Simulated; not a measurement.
## Hf₄Si₆Sn: course of a relaxation

All numbers below come from DFT PBE, scalar-relativistic, plane waves, PAW. Run with 420 eV cutoff, 5×5×3 k-mesh, Gaussian smearing of 0.10 eV, no spin polarisation.

What was changed: Sn after trading places with the vacancy, charge +0, atoms relaxed.

Spin-orbit coupling is left out, which matters for the bands and energies of heavy elements.


Spin polarisation was left out.

Command:

```bash
dft run input.yaml --threads 4 --pin off --max-ram 10240MiB --backend cpu --events-out ev --progress --plain --runs-dir out
```

Input:

```yaml
crystal:
  lattice:
    - [-3.6825349253, 0.0, -3.6597919903]
    - [-3.6825349253, 0.0, 3.6597919903]
    - [-1.8412674626, 7.2960000292, 0.0]
  atoms:
    - { symbol: Hf, position: [0.0722686181, 0.8222686181, 0.2109255275] }
    - { symbol: Hf, position: [0.5722686181, 0.3222686181, 0.2109255275] }
    - { symbol: Hf, position: [0.9277313819, 0.1777313819, 0.7890744725] }
    - { symbol: Hf, position: [0.4277313819, 0.6777313819, 0.7890744725] }
    - { symbol: Sn, position: [1.0978601348, 0.3478601348, 1.1085594606] }
    - { symbol: Si, position: [0.4021398652, 0.1521398652, 0.8914405394] }
    - { symbol: Si, position: [0.5978601348, 0.8478601348, 0.1085594606] }
    - { symbol: Si, position: [0.7501409145, 0.5001409145, 0.4994363419] }
    - { symbol: Si, position: [0.2501409145, 0.0001409145, 0.4994363419] }
    - { symbol: Si, position: [0.2498590855, 0.4998590855, 0.5005636581] }
    - { symbol: Si, position: [0.7498590855, 0.9998590855, 0.5005636581] }
basis:
  ecutwfc: 420
  xc_grid: 2
kpoints:
  mp_grid: { grid: [5, 5, 3], shift: [0.0, 0.0, 0.0] }
hamiltonian:
  xc: pbe
scf:
  occupations: { method: gaussian, width: 0.1 }
output:
  forces: true
  stress: false
  eigenvalues: true
  write_density: true
  write_potential: true
  elf: true
  volumetric_format: npy
relax:
  adjacent_minimum: "off"
  f_tol: 0.02
  max_steps: 60
```

F is the free energy.

Steps:

| step | F − F(1) (eV) | largest force component (eV/Å) |
| --- | --- | --- |
| 1 | 0.0000 | 2.249 |
| 2 | -0.5059 | 0.687 |
| 3 | -0.7076 | 0.412 |
| 4 | -0.7470 | 0.110 |
| 5 | -0.7519 | 0.078 |
| 6 | -0.7526 | 0.010 |
| 7 | -0.7526 | 0.010 |

Relaxed structure:

```cif
data_structure
_symmetry_space_group_name_H-M 'P 1'
_symmetry_Int_Tables_number 1
_cell_length_a 5.1918
_cell_length_b 5.1918
_cell_length_c 7.5248
_cell_angle_alpha 80.005
_cell_angle_beta 80.005
_cell_angle_gamma 89.645
_cell_volume 196.66
loop_
_atom_site_label
_atom_site_type_symbol
_atom_site_fract_x
_atom_site_fract_y
_atom_site_fract_z
_atom_site_occupancy
Hf1 Hf 0.08704 0.84915 0.21850 1
Hf2 Hf 0.53712 0.30494 0.22222 1
Hf3 Hf 0.92736 0.15209 0.78942 1
Hf4 Hf 0.45745 0.67564 0.79010 1
Sn1 Sn 0.05042 0.41541 0.06442 1
Si1 Si 0.40686 0.14007 0.90388 1
Si2 Si 0.62527 0.82899 0.09380 1
Si3 Si 0.75910 0.49766 0.50552 1
Si4 Si 0.24995 0.98600 0.51289 1
Si5 Si 0.24619 0.49921 0.50780 1
Si6 Si 0.75109 0.99870 0.50002 1
```

The structure is triclinic, space group P1 (No. 1). Conventional cell: a = 5.192 Å, b = 5.192 Å, c = 7.525 Å, α = 80.01°, β = 80.01°, γ = 89.65°. Hf (site symmetry 1) is surrounded by 7 Si at 2.71 to 2.88 Å and 2 Sn at 2.73 to 2.98 Å. Hf (site symmetry 1) has 7 Si at 2.72 to 2.91 Å and 2 Sn at 2.74 to 2.99 Å as nearest neighbours. Hf (site symmetry 1) is surrounded by 7 Si at 2.69 to 2.82 Å and 1 Sn at 2.83 Å. Hf (site symmetry 1) is surrounded by 7 Si at 2.69 to 2.84 Å and 1 Sn at 2.85 Å. Si (site symmetry 1) has 1 Si at 2.38 Å and 1 Sn at 2.59 Å and 6 Hf at 2.69 to 2.87 Å as nearest neighbours. Si (site symmetry 1) has 1 Si at 2.38 Å and 6 Hf at 2.73 to 2.82 Å as nearest neighbours. Si (site symmetry 1) is surrounded by 4 Si at 2.53 to 2.66 Å and 4 Hf at 2.72 to 2.91 Å.

The run converged. The run took 4.5 min on 4 threads of Intel(R) Xeon(R) Processor @ 2.50GHz (Skylake/Cascade Lake), with other jobs on the host, peak memory 0.99 GiB.